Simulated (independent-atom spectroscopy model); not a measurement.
X-ray reflectivity of Zr / Ni / WSe₂ / GaAs

Model calculation of the specular X-ray reflectivity by Parratt recursion with Névot-Croce roughness and Henke factors; no beam divergence or background; θ is the grazing angle of incidence, not 2θ. Photon energy 8047.8 eV; layers from the top.

| layer | density (g/cm³) | thickness (nm) | roughness of its top (nm) |
| --- | --- | --- | --- |
| Zr | 6.37 | 10 | 0.84 |
| Ni | 8.23 | 8.62 | 0.22 |
| WSe₂ | 9.11 | 2.16 | 0.68 |
| GaAs | 5.32 | substrate | 0.45 |

(θ (°), log₁₀ R): (0.100, -0.02), (0.150, -0.02), (0.200, -0.04), (0.250, -0.05), (0.300, -0.08), (0.350, -0.19), (0.400, -1.09), (0.450, -1.14), (0.500, -1.25), (0.550, -2.16), (0.600, -1.99), (0.650, -1.96), (0.700, -2.64), (0.750, -3.48), (0.800, -2.57), (0.850, -2.65), (0.900, -3.32), (0.950, -3.48), (1.000, -3.06), (1.050, -3.18), (1.100, -3.86), (1.150, -4.28), (1.200, -3.72), (1.250, -3.82), (1.300, -4.56), (1.350, -4.53), (1.400, -4.02), (1.450, -4.04), (1.500, -4.42), (1.550, -4.87), (1.600, -4.77), (1.650, -4.91), (1.700, -5.80), (1.750, -5.42), (1.800, -4.82), (1.850, -4.73), (1.900, -4.88), (1.950, -5.18), (2.000, -5.47), (2.050, -5.87), (2.100, -7.27), (2.150, -6.03), (2.200, -5.47), (2.250, -5.31), (2.300, -5.35), (2.350, -5.54), (2.400, -5.86), (2.450, -6.38), (2.500, -7.25), (2.550, -6.49)

The reflectivity stays below one half from 0.4° on. Away from its ends the grid shows 9 minima deeper than 0.02 in log₁₀ R, and log₁₀ R is -6.5 at 2.55°.
